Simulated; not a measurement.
Be4H:
```xyz
5
Lattice="2.1843 0.0000 0.0000 -1.0922 1.8917 0.0000 0.0000 0.0000 8.3648" Properties=species:S:1:pos:R:3 pbc="T T T"
Be     0.0000     1.2611     5.6429
Be     1.0922     0.6306     7.4698
Be     0.0000     1.2611     0.8950
Be     1.0922     0.6306     2.7218
H      0.0000     0.0000     4.1824
```

Relaxed with PBE+D3(BJ) (plane waves, PAW). Indices refer to the conventional cell of P-3m1, a = b = 2.1843 Å, c = 8.3648 Å, α = β = 90.00°, γ = 120.00°.

Task: Simulate the powder diffraction pattern (Co Kα, λ = 1.79026 Å; lines above 1 %) up to 2θ = 90°.

Result: Simulated powder pattern, Co Kα, λ = 1.79026 Å (kinematic, ideal powder, no thermal factors, no anomalous dispersion; the 30 strongest lines at most, above 1 %, up to 2θ = 90°):

```json
[
 {"2θ (°)": "12.29", "d (Å)": "8.365", "I/Imax (%)": "37", "hkl": "(0001)"},
 {"2θ (°)": "24.72", "d (Å)": "4.182", "I/Imax (%)": "6.6", "hkl": "(0002)"},
 {"2θ (°)": "37.45", "d (Å)": "2.788", "I/Imax (%)": "6.1", "hkl": "(0003)"},
 {"2θ (°)": "50.69", "d (Å)": "2.091", "I/Imax (%)": "15", "hkl": "(0004)"},
 {"2θ (°)": "56.48", "d (Å)": "1.892", "I/Imax (%)": "22", "hkl": "(1 0 -1 0)"},
 {"2θ (°)": "58.04", "d (Å)": "1.845", "I/Imax (%)": "6.5", "hkl": "(0 1 -1 1)+(1 0 -1 1)"},
 {"2θ (°)": "62.58", "d (Å)": "1.724", "I/Imax (%)": "100", "hkl": "(0 1 -1 2)+(1 0 -1 2)"},
 {"2θ (°)": "64.70", "d (Å)": "1.673", "I/Imax (%)": "19", "hkl": "(0005)"},
 {"2θ (°)": "69.75", "d (Å)": "1.565", "I/Imax (%)": "29", "hkl": "(1 0 -1 3)+(0 1 -1 3)"},
 {"2θ (°)": "79.30", "d (Å)": "1.403", "I/Imax (%)": "14", "hkl": "(1 0 -1 4)+(0 1 -1 4)"}
]
```

The start of the workflow was typed in or built on a structure type; neither database checked (COD, Materials Project) lists it. Whether it is the stable phase at ambient conditions was not checked. The cell was relaxed with PBE+D3(BJ) under the symmetry of its start; whether a distortion lowers the energy is not shown. Its formation energy is positive at this level, so the cell may be metastable or incomplete.

Potentials: the earlier of the program's two PAW sets.
